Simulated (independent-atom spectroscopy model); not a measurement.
X-ray reflectivity of HfN / SiC

Simulated: specular X-ray reflectivity by Parratt recursion with Névot-Croce roughness and Henke factors; no beam divergence or background; θ is the grazing angle of incidence, not 2θ. Photon energy 8047.8 eV; layers from the top.

```
layer  density (g/cm³)  thickness (nm)  roughness of its top (nm)
  HfN            12.43            5.61                       0.71
  SiC             3.21       substrate                       0.31
```

(θ (°), log₁₀ R): (0.100, -0.02), (0.150, -0.03), (0.200, -0.04), (0.250, -0.06), (0.300, -0.16), (0.350, -0.26), (0.400, -0.37), (0.450, -0.50), (0.500, -0.66), (0.550, -0.85), (0.600, -1.07), (0.650, -1.32), (0.700, -1.61), (0.750, -1.96), (0.800, -2.41), (0.850, -3.06), (0.900, -4.25), (0.950, -3.60), (1.000, -3.12), (1.050, -2.91), (1.100, -2.82), (1.150, -2.80), (1.200, -2.84), (1.250, -2.91), (1.300, -3.03), (1.350, -3.17), (1.400, -3.36), (1.450, -3.60), (1.500, -3.89), (1.550, -4.24), (1.600, -4.58), (1.650, -4.69), (1.700, -4.53), (1.750, -4.37), (1.800, -4.26), (1.850, -4.20), (1.900, -4.19), (1.950, -4.21), (2.000, -4.27), (2.050, -4.35), (2.100, -4.45), (2.150, -4.57), (2.200, -4.70), (2.250, -4.83), (2.300, -4.95), (2.350, -5.05), (2.400, -5.11), (2.450, -5.14), (2.500, -5.16), (2.550, -5.17), (2.600, -5.19), (2.650, -5.22), (2.700, -5.26), (2.750, -5.30), (2.800, -5.36), (2.850, -5.43), (2.900, -5.50), (2.950, -5.57), (3.000, -5.64), (3.050, -5.70)

The reflectivity stays below one half from 0.4° on. Away from its ends the grid shows 2 minima deeper than 0.02 in log₁₀ R, and log₁₀ R is -5.7 at 3.05°.
